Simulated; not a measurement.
# AgBi2: settings compared

input.yaml:

```yaml
crystal:
  lattice:
    - [4.45687699, 0.00491249, -0.0042309]
    - [2.2187804, -8.73904736, -0.00174709]
    - [0.0041918, 0.00018543, -4.43129415]
  atoms:
    - { symbol: Ag, position: [0.064093, 0.77717, 0.750498] }
    - { symbol: Ag, position: [0.888219, 0.218887, 0.248734] }
    - { symbol: Bi, position: [0.752925, 0.505295, 0.762529] }
    - { symbol: Bi, position: [0.24613, 0.5274, 0.237195] }
    - { symbol: Bi, position: [0.426462, 0.126599, 0.735167] }
    - { symbol: Bi, position: [0.570768, 0.897878, 0.238674] }
kpoints:
  mp_grid: { grid: [4, 2, 4], shift: [0.0, 0.0, 0.5] }
magnetization:
  spin_polarized: false
scf:
  occupations: { method: fermi_dirac }
hamiltonian:
  pseudopotentials: { kind: paw }
  xc: r2scan
basis:
  ecutwfc: 500
output:
  forces: true
  stress: true
  eigenvalues: true
  write_density: true
  write_potential: true
  elf: true
  volumetric_format: npy
```

Launch command:

```bash
dft run input.yaml --threads 1 --pin off --max-ram 2560MiB --backend cpu --events-out ev --progress --plain --runs-dir out
```

Origin of the cell: a known structure type with other elements, at an estimated volume, so it need not be a known compound.

The smearing width isn't typed, so it takes its default of 0.1 eV.

Output of this run (shortened):

```
Pseudopotentials: kind: paw
Pseudopotential: Ag, paw, valence charge 19, recommended cutoff 500 eV (meta_gga), Ag.paw
Pseudopotential: Bi, paw, valence charge 15, recommended cutoff 500 eV (meta_gga), Bi.paw
Functional definition: r2SCAN
  exchange = r2scan_x(k0 = k0, k1 = k1, a1 = a1)
  correlation = r2scan_c
Crystal: 6 atoms, lattice volume = 172.642 Å³
Basis set: ecut = 500 eV, 4375 PW (Γ), exchange–correlation on 144×288×144 points (64 copies of the dense FFT grid, shifted against one another)
Bands: 59, of which v1, the nominal top of the filled ones, is band 49 counted from 1 (48 counted from 0)
Symmetry: 1 space group operations
Space group: P1 (ITA 1), of the structure as read, at distance tolerance 5.6e-5 Å
[… 7 lines left out …]
Initial density: superposition of atomic densities (neutral atoms: chi_scale 0, normalization atom), corrected by the library's trained network
Functional: x = r2scan, c = r2scan; τ floored in thin density (d = 2e-4 eV/Å³)
SCF iter   1: F=—  HF=-64850.121658 eV  Δρ=6.54e-3  dr2=8.59e-2  dr2_τ=3.96e-3  defer=6
SCF iter   2: F=—  HF=-64850.131723 eV  Δρ=3.36e-3  dr2=2.43e-2  dr2_τ=1.48e-3  defer=7
SCF iter   3: F=—  HF=-64850.135864 eV  Δρ=1.35e-3  dr2=6.02e-3  dr2_τ=9.26e-5  defer=7
SCF iter   4: F=—  HF=-64850.136688 eV  Δρ=4.29e-4  dr2=7.74e-4  dr2_τ=7.90e-6  defer=7
SCF iter   5: F=—  HF=-64850.136703 eV  Δρ=1.30e-4  dr2=2.55e-5  dr2_τ=2.79e-6  defer=7
SCF iter   6: F=—  HF=-64850.136873 eV  Δρ=4.13e-5  dr2=4.76e-6  dr2_τ=9.35e-8  defer=7
SCF iter   7: F=—  HF=-64850.136874 eV  Δρ=2.01e-5  dr2=1.04e-6  dr2_τ=4.03e-8  defer=7
SCF iter   8: F=—  HF=-64850.136874 eV  Δρ=1.14e-5  dr2=3.08e-7  dr2_τ=1.30e-8  defer=7
SCF iter   9: F=-64850.136874 eV  HF=-64850.136874 eV  Δρ=2.36e-6  dr2=2.73e-8  dr2_τ=3.16e-10
SCF 1 converged in 9 iterations: F = -64850.136874 eV  dr2 = 2.73e-8
SCF converged after 9 iterations
Free energy (F): -64850.136874 eV
Harris-Foulkes:  -64850.136874 eV  (|F-HF|=1.03e-8)
Internal energy: -64850.035896 eV  (E = F + TS)
E sigma→0 (E₀):  -64850.086385 eV
Entropy (-TS):   -0.100978 eV (-16.830 meV/atom)
Fermi energy:    11.584689 eV
--- Per-component energies (eV) ---
  E_band       = -1100.293162
  E_kinetic    = 2262.141518
  E_local      = -11727.694139  (includes V_loc(G=0)·N_el)
  E_nonlocal   = 2409.667133
  E_hartree    = 4532.349138
  E_xc         = -917.260682
  E_vxc        = -1147.884648  (∫ρ·V_xc dr)
  E_paw        = -50602.677680  (= ΣΔE_a)
  E_vpaw       = -2042.571752  (= ΣTr[D̂ρ^β])
  E_aug_tail   = -0.000972  (compensation charges beyond the density's cutoff)
  E_vtau       = 81.348578  (kinetic-family band-sum trace: ∫τ·v_τ [+ j·A + Jᵃ·Aᵃ] dr)
  E_ewald      = -10809.043780
  E_core_change = 2.483567  (= ΣΔE_core)
  E_smearing   = -0.100978  (= −TS)
  Σ components = -64850.136874   (vs F -64850.136874, Δ=0.00e0)
--- Forces (eV/Å), atoms counted from 1 ---
  atom   1  Ag     0.113812    -0.116407     0.066478
  atom   2  Ag    -0.062153     0.072581    -0.003277
  atom   3  Bi     0.029522     0.311752    -0.084173
  atom   4  Bi    -0.007711    -0.078176     0.022735
  atom   5  Bi     0.105938    -1.082775    -0.011015
  atom   6  Bi    -0.179403     0.893005     0.009257
  max |Σ_I F_I| component: 1.97e-5 eV/Å
--- Stress (GPa, compression-positive) ---
        0.786619       0.206896       0.143190
        0.206896       0.701077       0.352193
        0.143190       0.352193       1.883217
  P = ⅓ Tr σ = 1.1236 GPa (11.236 kbar)
```

The same input was run again with these changes:

1. `scf.occupations.method` fermi_dirac → methfessel_paxton; `scf.occupations.width` default → 0.001; `scf.mixing.preconditioner` default → resta
2. `scf.n_extra_bands` default → 32
3. `scf.algorithm` default → direct_min; `magnetization` { spin_polarized: false } → { spin_polarized: true } (starts: random); typed moments: Ag1 2, Ag2 2, Bi3 2, Bi4 4, Bi5 4, Bi6 2
4. `hamiltonian.hubbard` default → { sites: [{ species: Ag, l: d, u_eff: 3.0 }], double_counting: fll }; `basis.ecutrho_ratio` default → 4

| run | end | SCF iterations | P (GPa) | max force component (eV/Å) | moment (μB) | ΔE(σ→0) (meV/atom) |
| --- | --- | --- | --- | --- | --- | --- |
| base | converged | 9 | 1.12 | 1.083 | – | 0 |
| 1 | converged | 8 | 0.99 | 1.122 | – | -0.97 |
| 2 | converged | 9 | 1.12 | 1.083 | – | 0.00 |
| 3 | cut by time | 10 | – | – | – | – |
| 4 | converged | 9 | 1.58 | 1.005 | – | – |

Energies are compared only where functional, datasets, charge and starting cell are the same.

Caveats of the base run: no spin-orbit coupling, though heavy elements are present; the k mesh is coarse if the cell is a metal.

The base run ran for 41 s on 1 thread of Intel(R) Xeon(R) Platinum 8488C (Sapphire Rapids), on a shared host, peak memory 0.93 GiB, from the program's own first density.
